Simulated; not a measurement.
LiF (CsCl type, Pm-3m) at seven volumes, r²SCAN in a plane-wave PAW code, scaled uniformly. One row is withheld.

```tsv
V (Å³/atom)	P (GPa)	gap on the k-mesh (eV)
7.249	?	?
7.488	5.49	9.51
7.727	2.54	9.21
7.966	0.03	8.92
8.205	-2.12	8.66
8.444	-3.95	8.41
8.683	-5.50	8.19
```

Task: Fit the shown pressures and predict the withheld one.

Result: Third-order Birch–Murnaghan: P = (3/2)B₀(x^(7/2) − x^(5/2))[1 + (3/4)(B′ − 4)(x − 1)] with x = (V₀/V)^(2/3). Least squares on the six rows gives V₀ = 7.969 Å³/atom, B₀ = 77.15 GPa, B′ = 4.32. At V = 7.249, x = 1.0652 and P = 8.97 GPa. The run itself gave 8.97 GPa.

Task: Do the same for the gap.

Result: A parabola in y = ln(V/V₀) gives E_g = 8.92 + (-9.1)y + (7)y² eV; at y = -0.0947 that is 9.84 eV. The run gave 9.84 eV.

The workflow started from a Materials Project entry (that database holds measured and hypothetical structures alike); the Crystallography Open Database copy checked does not list it. It is not the phase usual at ambient conditions (space group No. 225). The cell was relaxed with r²SCAN under the symmetry of its start. At this level the phase is dynamically unstable (imaginary phonons).

Potentials: the later of the program's two PAW sets.
